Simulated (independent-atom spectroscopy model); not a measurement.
Ion backscattering of Ba₂Mn₂Se₂OF₂

Material: Ba₂Mn₂Se₂OF₂, density 5.301 g/cm³ (from a DFT-relaxed cell). Calculated for a thin film: kinematic factor at the mean atomic weight, Rutherford cross section in the laboratory frame with L'Ecuyer screening, area = atoms × cross section. Energy loss, isotope splitting and nuclear resonances are left out, resolution is ideal, and atoms about as light as the ion give no peak.

Conditions: 1.5 MeV ⁴He ions, scattering angle 120°.

```
energy (keV)  assignment  relative intensity  kinematic factor  cross section (b/sr)
         695           O                0.96            0.4635                 0.243
         789           F                 2.5            0.5258                 0.315
        1205          Mn                20.0            0.8033                  2.53
        1288          Se                37.0            0.8588                  4.69
        1374          Ba               100.0            0.9162                  12.6
```

Task: How do the shares of the listed intensity compare with the atomic fractions?

Result: Ba: 62.3 % of the intensity, 22.2 % of the atoms; Se: 23.1 % of the intensity, 22.2 % of the atoms; Mn: 12.5 % of the intensity, 22.2 % of the atoms; F: 1.6 % of the intensity, 22.2 % of the atoms; O: 0.6 % of the intensity, 11.1 % of the atoms. The Rutherford cross section grows roughly as Z².
